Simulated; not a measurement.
An input:

Input:
```yaml
crystal:
  lattice:
    - [4.8276401496, 0.0, 0.0]
    - [-2.4138200748, 4.1808590099, 0.0]
    - [0.0, 0.0, 7.7416220887]
  atoms:
    - { symbol: Rb, position: [0.3333333333, 0.6666666667, 0.25] }
    - { symbol: Rb, position: [0.6666666667, 0.3333333333, 0.75] }
kpoints:
  mp_grid: { grid: [10, 10, 6] }
basis: { xc_grid: 2 }
hamiltonian:
  xc: lda
  pseudopotentials: { kind: paw }
scf:
  occupations: { method: gaussian, width: 0.1 }
relax:
  f_tol: 0.01
  max_steps: 60
  cell: { stress_tol: 0.004 }
output: { eigenvalues: true }
```

Question: How many symmetry operations and irreducible k-points will the run report?

Answer: 24 operations, 56 of 600 k-points.

Question: With a cutoff of 420 eV, how many plane waves at Γ?

Answer: 3001.

It took about 19 core-seconds (a rough figure) on shared server cores.

Space group P6_3/mmc (hcp (Mg type)). The workflow started from a Materials Project entry (that database holds measured and hypothetical structures alike); the Crystallography Open Database copy checked does not list it. It is not the phase usual at ambient conditions (space group No. 229). Symmetry was held in the LDA relaxation; its stability against distortions is not shown here.

Potentials: the later of the program's two PAW sets.

The program is a plane-wave DFT code.
